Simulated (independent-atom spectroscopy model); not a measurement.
# Angle-resolved photoemission from 2.8 nm LiNbO₃ on SiO₂

Calculated: angle-resolved photoelectron peak ratio of a uniform film on a substrate, with effective attenuation lengths from TPP-2M inelastic mean free paths (nominal band gaps) corrected for elastic scattering by the single-scattering albedo, Dirac-Hartree-Slater cross sections, magic-angle geometry in the dipole approximation. Angles are from the surface normal. Film LiNbO₃ (4.12 g/cm³) on SiO₂ (2.2 g/cm³), photon energy 1486.7 eV, peaks Nb 3p3/2 (film) and Si 2s (substrate).

Attenuation lengths: 2.01 nm for the film peak in the film, 2.32 nm for the substrate peak in the film and 3.46 nm in the substrate.

The ratio is R = R∞·[1 − exp(−d/(L_f cos θ))]/exp(−d/(L_s cos θ)), with L_f and L_s the first two lengths and R∞ = 2.576 the ratio of the bulk signals, which holds the third.

```csv
emission angle (°),film/substrate ratio
0,6.47
10,6.63
20,7.18
30,8.29
40,10.4
45,12.2
50,14.9
55,19.2
```
